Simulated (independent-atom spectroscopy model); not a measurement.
X-ray fluorescence of Rb₂TcF₆

Material: Rb₂TcF₆, density 4.371 g/cm³ (from a cell in the Crystallography Open Database). Simulated primary fluorescence of a thick homogeneous sample (Sherman equation, xraylib cascade cross sections); no secondary enhancement or detector response. Only a fixed set of main lines is modelled (Kα, Kβ; from Sc Lℓ, Lη, Lα, Lβ1-4,6,15, Lγ1-3; from Gd Mα and Mβ, which are rough), and Siegbahn partners within 80 eV are merged at their weighted mean. Lines under 1 keV or 0.3 % are left out.

Conditions: 17.479 keV photons, incidence 30°, take-off 60° from the surface.

```tsv
energy (keV)	assignment	relative intensity	depth (μm)
13.375	Rb Kα1,2	100.0	20
14.958	Rb Kβ1,3	16.6	21
15.185	Rb Kβ2	1.9	22
```

The depth is the 1/e sampling depth of each line in this geometry.

No peak is listed for Tc, F: its lines are not excited, lie outside the range or fall under the cut.
